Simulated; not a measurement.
LaZn₅:
```
LaZn5
1.0
    5.42473     0.00000     0.00000
   -2.71237     4.69796     0.00000
    0.00000     0.00000     4.20273
La Zn
1 5
Cartesian
  0.00000   0.00000   0.00000
  0.00000   3.13197   0.00000
  2.71237   1.56599   0.00000
  2.71237   0.00000   2.10137
  1.35618   2.34898   2.10137
 -1.35618   2.34898   2.10137
```

Relaxed with r²SCAN. Special points in fractions of this cell's reciprocal vectors: Γ (0.000, 0.000, 0.000); M (0.500, 0.000, 0.000); K (0.333, 0.333, 0.000); A (0.000, 0.000, 0.500); L (0.500, 0.000, 0.500); H (0.333, 0.333, 0.500).

Q: List the band energies nearest the Fermi level at these points for r²SCAN (plane waves, PAW).

A: In eV from the Fermi level; about four levels below and three above (degenerate sets whole), none deeper than 8.9 eV; points with the same levels are listed once.

| k | below | above |
|---|---|---|
| Γ | -1.18 -0.81 -0.01 -0.01 | 2.28 2.28 2.34 |
| M | -6.95 -2.91 -2.55 -0.78 | 0.39 0.61 1.31 |
| K | -0.06 -0.06 -0.06 -0.06 | 1.82 1.82 2.17 |
| A | -2.19 -2.19 -1.23 -1.23 -0.35 | 0.28 0.28 2.27 |
| L | -4.58 -2.01 -0.80 -0.29 | 0.94 1.65 2.14 |
| H | -4.50 -4.50 -2.05 -1.95 | 0.98 0.98 1.83 1.83 |

Space group P6/mmm. The workflow started from an entry of the Crystallography Open Database (COD, 296 K). Whether it is the stable phase at ambient conditions was not checked. The cell was relaxed with r²SCAN under the symmetry of its start; its stability against distortions is not shown here. Spin–orbit coupling is left out wherever it is not named.

Potentials: the later of the program's two PAW sets.
